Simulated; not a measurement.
A sheet of C3H (diamond (111) sheet of 3 bilayers, P-3m1 in the vacuum cell, 8 atoms) under equal strain ε along x and y, atoms relaxed, PBE (plane waves, PAW). Strained cells keep size and symmetry, so buckling is not allowed; words on stability below refer to the unstrained layer.

| ε (%) | tension xx (N/m) | gap on the k-mesh (eV) |
|---|---|---|
| -4 | -37.51 | 2.31 |
| -2 | -17.06 | 2.62 |
| 0 | 0.00 | 2.88 |
| 2 | 14.10 | 3.08 |
| 4 | ? | ? |

Fit the shown tensions and predict the withheld one.

A parabola gives σ = 0.06 + 780.1ε + (-3969)ε² N/m, whose slope estimates C11 + C12. At ε = 0.04 that is 24.91 N/m. The run itself gave 25.60 N/m.

Do the same for the gap, with a straight line.

E_g = 2.85 + (12.85)ε eV gives 3.36 eV. The run gave 3.24 eV, so a line does not hold over the range.

The layer was typed in or built on a layer type; whether it exists free-standing was not checked. Symmetry was held in the PBE relaxation; whether a distortion lowers the energy is not shown.

Potentials: the later of the program's two PAW sets.
